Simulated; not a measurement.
GaInZnO₄:
```yaml
crystal:
  lattice:
    - [3.28364, 0.00000, 0.00000]
    - [-1.64182, 2.84372, 0.00000]
    - [0.00000, 0.00000, 41.00000]
  atoms:
    - { symbol: O, position: [0.00000, 0.00000, 0.58680] }
    - { symbol: Ga, position: [0.33333, 0.66667, 0.42628] }
    - { symbol: O, position: [0.33333, 0.66667, 0.47122] }
    - { symbol: Zn, position: [0.66667, 0.33333, 0.58243] }
    - { symbol: O, position: [0.66667, 0.33333, 0.52591] }
    - { symbol: In, position: [0.00000, 0.00000, 0.50338] }
    - { symbol: O, position: [0.00000, 0.00000, 0.41320] }
```
Free-standing layer in the xy plane with vacuum along z and no interaction between images.

Relaxed with PBE. Special points in fractions of this cell's reciprocal vectors: Γ (0.000, 0.000, 0.000); M (0.500, 0.000, 0.000); K (0.333, 0.333, 0.000).

List the band energies nearest the Fermi level at these points for plane-wave PAW PBE.

In eV from the Fermi level; about four levels below and three above (degenerate sets whole), none deeper than 8.9 eV; … stands for higher levels left out; points with the same levels are listed once.

| k | below | above |
|---|---|---|
| Γ | -2.04 -2.04 -1.75 -0.82 | 0.24 0.24 1.42 |
| M | -2.23 -2.18 -1.48 -0.50 | 2.37 3.67 … |
| K | -3.51 -2.85 -1.94 -0.40 | 4.05 … |

Space group P3m1 (InGaZnO4 single slab-type). The layer was typed in or built on a layer type; whether it exists free-standing was not checked. The cell was relaxed with PBE under the symmetry of its start; whether a distortion lowers the energy is not shown. Scalar-relativistic: spin–orbit coupling is off unless named, which matters more the heavier the elements.

Potentials: the later of the program's two PAW sets.
